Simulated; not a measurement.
The relaxed structure here is a generated cell of BP: the first start was made by a random draw of sites in a space group, and the end was not matched to a known phase here, so it may be hypothetical. Known forms of BP include space group No. 216.

A relaxed structure of BP. Space group Cmmm (No. 65). Method: PBE (plane waves to 420 eV, PAW, scalar-relativistic).

Space group Cmmm (No. 65); a = 4.692 Å, b = 7.946 Å, c = 3.111 Å, α = 90.00°, β = 90.00°, γ = 90.00°

```csv
atom,site,symmetry,x,y,z
B,2c,mmm,0.0000,0.5000,0.5000
B,2b,mmm,0.0000,0.5000,0.0000
P,4e,..2/m,0.2500,0.2500,0.0000
```
(The calculation used a cell of 4 atoms; values per cell refer to that cell.)

```json
{
 "volume_per_atom": "14.50 Å³",
 "density": "2.39 g/cm³",
 "band_gap": "zero (metallic)",
 "Density of states at the Fermi level": "about 0.38 states/eV/atom (0.05 eV Fermi–Dirac broadening, 12×12×15 k-mesh)",
 "shortest_distances": "B–B 1.56 Å; B–P 2.31 Å; P–P 2.35 Å",
 "k-mesh": "12×12×15"
}
```

Band energies at high-symmetry points (eV from the Fermi level; labels of this space group; no spin-orbit coupling), from −5 eV up to 2.6 eV:

```csv
point,energies
Γ,-4.74 -4.69 -4.47 1.22 2.58
Y,-4.41 -1.02 -0.26 0.26 0.32 0.49
C0,-4.46 -3.55 -3.13 -1.58 0.83 2.13 2.57
Σ0,-4.46 -3.55 -3.13 -1.58 0.83 2.13 2.57
Z,-3.20 -3.01 -2.46 -1.00 -0.79 0.55
A0,-3.06 -1.99 -1.39 0.13 2.32
E0,-3.06 -1.99 -1.39 0.13 2.32
T,-4.96 -2.31 1.42 1.49 1.52
```

No spin polarisation in the result.

The run could not lower the symmetry of its start; a shaken copy of this end point relaxes with PBE to Cm (No. 8), 0.48 eV/atom lower.
